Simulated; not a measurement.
# ZnRh: from a starting cell to a relaxed one

The start is a relaxed ZnRh cell, doubled along one cell vector, shaken by Gaussian noise of σ = 0.08 Å a coordinate. A full variable-cell relaxation at zero pressure is run with PBEsol (plane waves to 420 eV, PAW, scalar-relativistic). The first steps use a coarse 11×11×6 k-mesh.

Input geometry:
```yaml
crystal:
  lattice:
    - [2.97314, 0.00000, 0.00000]
    - [0.00000, 2.97314, 0.00000]
    - [0.00000, 0.00000, 5.94628]
  atoms:
    - { symbol: Rh, position: [0.58261, 0.52971, 0.25727] }
    - { symbol: Rh, position: [0.44772, 0.50718, 0.75628] }
    - { symbol: Zn, position: [0.96058, 0.01646, 0.00929] }
    - { symbol: Zn, position: [0.99203, 0.94712, 0.50350] }
```

**Question.** How large is the pressure on the unrelaxed cell, and of which sign?

**Answer.** +7.1 GPa (positive: the cell is compressed).

**Question.** Is the parent structure recovered?

**Answer.** It relaxes back to the parent, Pm-3m (No. 221).

**Question.** What band gap does the relaxed structure have at this level?

**Answer.** No gap (metallic).

Final values are on a 16×16×16 k-mesh of the relaxed cell. No spin polarisation in the result.

The first start was generated by placing the elements on the sites of a structure type. Materials Project lists a structure of ZnRh in the same space group, Pm-3m (No. 221); the sites were not compared with it, nor with measured phases.
